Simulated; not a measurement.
Is this GaBSb₂ stable against decomposition?

The calculation used an electronic-structure code, DFT PBE, scalar-relativistic, plane waves, PAW. All cells share a 420 eV cutoff and Γ-centred k meshes spaced at most about 0.3 Å⁻¹ (about 0.25 or finer for metals, 2π included). No spin polarisation.

The zero of energy is the elements' standard structures at the same level; no fitted shifts are applied.

All energies are static (0 K, no zero-point motion). Spin–orbit coupling, which can matter for Sb, is left out.

The competitors are the elements and 2 reference phases of this chemical system (from databases or known types: GaSb, GaSb3), relaxed at the same level; other known phases may be missing.

The candidate was reached from: Ga and B ordered on zinc blende sites.

Space group P-4m2 (No. 115). a = 4.020 Å, b = 4.020 Å, c = 5.868 Å, α = 90.00°, β = 90.00°, γ = 90.00°
| atom | site | symmetry | x | y | z |
| --- | --- | --- | --- | --- | --- |
| Ga | 1c | -4m2 | 0.5000 | 0.5000 | 0.5000 |
| B | 1a | -4m2 | 0.0000 | 0.0000 | 0.0000 |
| Sb | 2g | 2mm. | 0.5000 | 0.0000 | 0.7847 |

Problem. Is it stable, and against what?

Solution. Not stable. Its formation energy is 0.255 eV/atom. The lowest competing mixture at this composition is this:

```json
{"phase": "B", "space group": "-", "source": "element", "share of atoms": "0.2500", "ΔE_f (eV/atom)": "0.000"}
{"phase": "Sb", "space group": "-", "source": "element", "share of atoms": "0.2500", "ΔE_f (eV/atom)": "-0.0015"}
{"phase": "GaSb", "space group": "F-43m (No. 216)", "source": "Materials Project", "share of atoms": "0.5000", "ΔE_f (eV/atom)": "-0.166"}
```

The lowest database cell of Sb (-0.0015) lies slightly below the reference, hence the non-zero entry.

The mixture lies at -0.083 eV/atom, and the candidate lies 0.34 eV/atom above it. The candidate matches no cell in the subsets of the Crystallography Open Database and the Materials Project at hand. The margin is far too high for a likely synthesis.
